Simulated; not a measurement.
**Relaxing AcSe in the NiAs-type structure**

Level of theory: DFT, LDA, scalar-relativistic, no spin polarisation; plane waves to 600 eV with PAW datasets, 10×10×4 k-mesh, Gaussian smearing of 0.05 eV; PAW files: the program's generated set soft_2.

The cell came from substitution into a structure type; whether the compound takes it is for experiment to say.

The start:

```xyz
4
Lattice="4.9913 0.0000 0.0000 -2.4957 4.3226 0.0000 0.0000 0.0000 6.9567" Properties=species:S:1:pos:R:3 pbc="T T T"
Ac    0.0000    0.0000    0.0000
Ac    0.0000    0.0000    3.4783
Se    0.0000    2.8817    1.7392
Se    2.4957    1.4409    5.2175
```

The first steps of the search for zero pressure:

| run | level | k-mesh | kind | V (Å³/atom) | P (GPa) | gap on the mesh (eV) |
| --- | --- | --- | --- | --- | --- | --- |
| 1 | LDA | 4×4×4 | fixed cell | 37.52 | -6.4 | metal |

(1) At which volume does LDA reach zero pressure?

Answer:

(1) 30.29 Å³/atom, about 19.3 % under the start.

The steps that followed:

| run | level | k-mesh | kind | V (Å³/atom) | P (GPa) | E − E(final) (meV/atom) | gap on the mesh (eV) |
| --- | --- | --- | --- | --- | --- | --- | --- |
| 2 | LDA | 4×4×4 | shape and atoms relaxed, volume fixed | 37.52 | -8.5 | – | metal |
| 3 | LDA | 4×4×4 | shape and atoms relaxed, volume fixed | 35.65 | -7.0 | – | metal |
| 4 | LDA | 4×4×4 | shape and atoms relaxed, volume fixed | 33.86 | -5.4 | – | metal |
| 5 | LDA | 4×4×4 | shape and atoms relaxed, volume fixed | 32.17 | -2.9 | – | metal |
| 6 | LDA | 4×4×4 | shape and atoms relaxed, volume fixed | 30.65 | -1.4 | – | metal |
| 7 | LDA | 4×4×4 | shape and atoms relaxed, volume fixed | 29.59 | 1.0 | – | metal |
| 8 | LDA | 4×4×4 | shape and atoms relaxed, volume fixed | 30.01 | -0.1 | – | metal |
| 9 | LDA | 10×10×4 | shape and atoms relaxed, volume fixed | 30.01 | 0.7 | 0.6 | metal |
| 10 | LDA | 10×10×4 | shape and atoms relaxed, volume fixed | 30.15 | 0.3 | 0.2 | metal |
| 11 | LDA | 10×10×4 | shape and atoms relaxed, volume fixed | 30.29 | 0.0 | 0.0 | metal |

The cell is relaxed to zero pressure at this level.

The final structure (symmetry read at 0.01 Å). Symmetry: P6_3/mmc, No. 194, hexagonal system. The conventional cell has a = 4.203 Å, b = 4.203 Å, c = 7.922 Å, α = 90.00°, β = 90.00°, γ = 120.00°. Ac (site symmetry -3m) has 6 Se at 3.13 Å as nearest neighbours. Se (site symmetry -6m2) has 6 Ac at 3.13 Å as nearest neighbours. (Shells end 15 % past the nearest neighbour.)

- At the final geometry the gap, band path included, is zero (metallic).
- Against the elements' standard states, run alike and uncorrected, the formation energy is -1.77 eV/atom.
- The runs in the table took roughly 18 core-minutes.

**Reading the result.**

A formal count (Ac³⁺, Se²⁻) leaves 1 electron a formula unit beyond the anions' closed shells. It goes into the bands above the anion p states, which fits the metal found.

For elements this heavy, spin–orbit coupling would shift levels and gaps; it isn't included here.
